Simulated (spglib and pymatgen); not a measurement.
# Mg2Ge in Fm-3m

Space group Fm-3m (No. 225); a = b = c = 6.369 Å, α = β = γ = 90.00°

```
atom  site  symmetry       x       y       z
----  ----  --------  ------  ------  ------
Mg      8c      -43m  0.2500  0.2500  0.2500
Ge      4a      m-3m  0.0000  0.0000  0.0000
```

### Question
What layers does a cut along (001) meet, and what is the surface unit cell?

### Answer
Surface mesh 4.503 Å × 4.503 Å, angle 90.0°, area 20.28 Å². The stacking repeats (up to a lateral shift) every 3.184 Å. Layers (atoms within 0.1 Å grouped), per mesh:

```json
[
 {"layer": "1", "height (Å)": "0.00", "atoms": "Mg2", "gap to next (Å)": "1.59"},
 {"layer": "2", "height (Å)": "1.59", "atoms": "Ge", "gap to next (Å)": "1.59"}
]
```

Structure: Materials Project mp-408, relaxed with DFT. By spglib and pymatgen, symprec 0.01 Å.
